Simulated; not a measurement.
SiOs in space group P2_13 (No. 198; Si on 4a, Os on 4a) at seven volumes, plane-wave PAW PBEsol, shape and atoms relaxed at each. One row is withheld.

```
V (Å³/atom)  P (GPa)
-----------  -------
12.136             ?
12.536         16.81
12.936          7.68
13.336         -0.01
13.736         -6.28
14.136        -11.67
14.536        -16.13
```

Problem. Fit the shown pressures and predict the withheld one.

Solution. Third-order Birch–Murnaghan: P = (3/2)B₀(x^(7/2) − x^(5/2))[1 + (3/4)(B′ − 4)(x − 1)] with x = (V₀/V)^(2/3). Least squares on the six rows gives V₀ = 13.338 Å³/atom, B₀ = 232.1 GPa, B′ = 4.97. At V = 12.136, x = 1.0650 and P = 27.73 GPa. The run itself gave 28.18 GPa.

The first step of the workflow began from a Materials Project structure, measured or hypothetical; the Crystallography Open Database files this formula in space group No. 198, but the cells were not matched. Whether it is the stable phase at ambient conditions was not checked. The PBEsol relaxation kept the symmetry of its start; its stability against distortions is not shown here. The run is not spin-polarised. Spin–orbit coupling is left out wherever it is not named.

Potentials: the later of the program's two PAW sets.
